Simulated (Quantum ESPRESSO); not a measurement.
**Kohn-Sham bands of ZrCl₂ (R3m)**

```xyz
3
Lattice="-1.7024 2.9487 0.0000 -3.4048 0.0000 0.0000 -1.7024 0.9829 6.6589" Properties=species:S:1:pos:R:3 pbc="T T T"
Zr     0.0000     0.0000    -0.0014
Cl    -1.7024     0.9829    -1.7136
Cl    -1.7024     0.9829     1.7105
```

Materials Project entry mp-23162; symmetrised, unrelaxed at this level. COD (Crystallography Open Database) has an entry of this formula and space group (matched by these alone). Level: PBEsol, no spin polarisation, no spin-orbit coupling; pw.x of Quantum ESPRESSO at 53 Ry with PseudoDojo potentials, 10×10×10 k-points, Wannier90. Density: 10×10×10 mesh, cold smearing 0.01 Ry. The cell is built of weakly bound layers, chains or molecules, whose nearest atoms lie 3.79 Å apart. Database cells relaxed without dispersion often hold them too far apart, which can enlarge gaps and weakens couplings between them; spacing and stacking were not compared with the measured crystal.

Problem. List the Kohn-Sham levels between −8 and 3.8 eV relative to the valence-band maximum at the high-symmetry points, as a band run of pw.x on that density gives them (levels within 2 meV counted together).

Solution. 
```
point  k (reciprocal lattice)                                                              levels (eV)
-----  ----------------------  -----------------------------------------------------------------------
Γ           0.000 0.000 0.000  -7.48, -4.53, -4.50 (×2), -4.30 (×2), -0.72, 1.20 (×2), 1.96 (×2), 2.16
T          0.000 0.000 -0.500  -6.82, -5.61, -4.54 (×2), -4.25 (×2), -0.30, 1.16 (×2), 1.99 (×2), 2.59
H_2       -0.319 0.319 -0.500  -6.82, -6.52, -6.05, -5.92, -5.62, -5.16, -0.01, 2.08, 2.31, 2.88, 3.59
H_0       -0.362 0.319 -0.181  -6.82, -6.52, -6.05, -5.92, -5.62, -5.16, -0.01, 2.08, 2.31, 2.88, 3.59
L           0.000 0.500 0.000  -7.34, -6.69, -6.15, -5.30, -4.95, -4.49, -1.09, 2.38, 2.89, 2.95, 3.45
S_0        -0.341 0.341 0.000   -6.82, -6.51, -6.09, -5.93, -5.59, -5.17, 0.00, 2.09, 2.30, 2.85, 3.61
S_2       -0.341 0.319 -0.341   -6.82, -6.51, -6.09, -5.93, -5.59, -5.17, 0.00, 2.09, 2.30, 2.85, 3.61
F         -0.500 0.000 -0.500  -7.24, -6.79, -5.94, -5.23, -5.21, -4.61, -1.08, 2.17, 2.97, 3.12, 3.43
```
